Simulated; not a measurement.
# Putting H into NbTe$_{2}$

All numbers below come from DFT PBE+D3(BJ), scalar-relativistic, plane waves, PAW.

Plane waves to 420 eV, a k mesh through Γ of 12×12×6 on the computed 3-atom cell and Gaussian smearing (0.10 eV); no spin polarisation for the host; each changed cell takes a mesh and smearing chosen by its own gap and starts from the host's moments or customary ones, or runs without spin. Cells and atoms are relaxed to the nearest stationary point that keeps the symmetry of their start (forces under 0.02 to 0.04 eV/Å, stress under 0.1 to 0.2 GPa); energies are at zero smearing, without zero-point or thermal terms.

Relaxed host (gap on the mesh 0 eV):

```
CELL_PARAMETERS angstrom
3.63483 0.00000 0.00000
-1.81742 3.14786 0.00000
0.00000 0.00000 6.58338
ATOMIC_POSITIONS crystal
Nb 0.00000 0.00000 0.00000
Te 0.66667 0.33333 0.72089
Te 0.33333 0.66667 0.27911
```

Cases: (1) 1 H in a 1×1×1 repeat of the cell, at (0.000 0.000 0.500) in fractions of that repeat, 2.55 Å from the nearest atom of the relaxed host; (2) 1 H in a 2×2×1 repeat of the cell, at (0.000 0.000 0.500) in fractions of that repeat, 2.55 Å from the nearest atom of the relaxed host.

The table gives the energy per H taken from half an H2 molecule (negative: uptake is favourable), the swelling and the final surroundings.

| case | formula | energy per H (eV) | ΔV (%) | principal strains (%) | nearest host atoms of the first H | gap (eV) |
| --- | --- | --- | --- | --- | --- | --- |
| 1 | NbTe2H | 1.84 | +1.6 | +11.7 -4.6 -4.6 | 6 (Te) from 2.63 Å | 0 |
| 2 | Nb4Te8H | 2.14 | +1.6 | +3.1 -0.7 -0.7 | 6 (Te) from 2.58 Å | 0 |

Each ion keeps what symmetry its start has, so a lower place off a symmetric site can be missed, above all for H. Here H ends farther from every host atom than a bond reaches, much like a free atom; bound to one of them it would lie far lower.

Relaxed structure of case 1, the lowest per ion:

```
Nb Te H
1.0
     3.46691    0.00000    0.00000
    -1.73345    3.00243    0.00000
     0.00000    0.00000    7.35171
Nb Te H
1 2 1
Direct
  0.00000 0.00000 0.00000
  0.66667 0.33333 0.73241
  0.33333 0.66667 0.26759
  0.00000 0.00000 0.50000
```

Spin-orbit coupling is left out.

Run times: 3 of the runs behind this (PBE+D3(BJ) cell relaxation; inputs of 3 to 13 atoms) needed 13 s to 3.6 min of wall time each, on 2 threads of Arm Neoverse V2. Launch command: `dft run input.yaml --threads 2 --pin off --max-ram 5120MiB --backend cpu --events-out ev --progress --plain --runs-dir out`. The machines were shared, and the program was a development build.
